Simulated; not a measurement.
An input:

Input:
```yaml
crystal:
  lattice:
    - [6.1836096869, 0.0, 0.0]
    - [0.0, 3.6666620638, 0.0]
    - [0.0, 0.0, 7.0160628915]
  atoms:
    - { symbol: Ta, position: [0.5167963477, 0.25, 0.8234543601] }
    - { symbol: Ta, position: [0.4832036523, 0.75, 0.1765456399] }
    - { symbol: Ta, position: [0.9832036523, 0.75, 0.3234543601] }
    - { symbol: Ta, position: [0.0167963477, 0.25, 0.6765456399] }
    - { symbol: Si, position: [0.7823411903, 0.25, 0.115029195] }
    - { symbol: Si, position: [0.2176588097, 0.75, 0.884970805] }
    - { symbol: Si, position: [0.7176588097, 0.75, 0.615029195] }
    - { symbol: Si, position: [0.2823411903, 0.25, 0.384970805] }
    - { symbol: Ni, position: [0.6554865146, 0.25, 0.4300759258] }
    - { symbol: Ni, position: [0.3445134854, 0.75, 0.5699240742] }
    - { symbol: Ni, position: [0.8445134854, 0.75, 0.9300759258] }
    - { symbol: Ni, position: [0.1554865146, 0.25, 0.0699240742] }
kpoints:
  mp_grid: { grid: [7, 11, 6] }
hamiltonian:
  xc: r2scan
  pseudopotentials: { paw: { folder: ./paw }, kind: paw }
scf:
  occupations: { method: gaussian, width: 0.05 }
relax:
  f_tol: 0.01
  max_steps: 60
  cell: { stress_tol: 0.015 }
output: { eigenvalues: true }
```

**Question.** How many symmetry operations and irreducible k-points will the run report?

**Answer.** 8 operations, 96 of 462 k-points.

**Question.** With a cutoff of 500 eV, how many plane waves at Γ?

**Answer.** 4051.

It took around 21 core-minutes (rough) on shared server cores.

Space group Pnma. The workflow started from a Materials Project entry (that database holds measured and hypothetical structures alike); the Crystallography Open Database copy checked does not list it. Its standing as an ambient phase is unchecked. The r²SCAN relaxation kept the symmetry of its start; its stability against distortions is not shown here. The run is not spin-polarised. Scalar-relativistic: spin–orbit coupling is off unless named, which matters more the heavier the elements.

Potentials: the earlier of the program's two PAW sets. The files were generated under PBE; for other functionals the program regenerates the frozen cores, and for LDA and PBEsol the local potential too.

The program is a plane-wave DFT code.
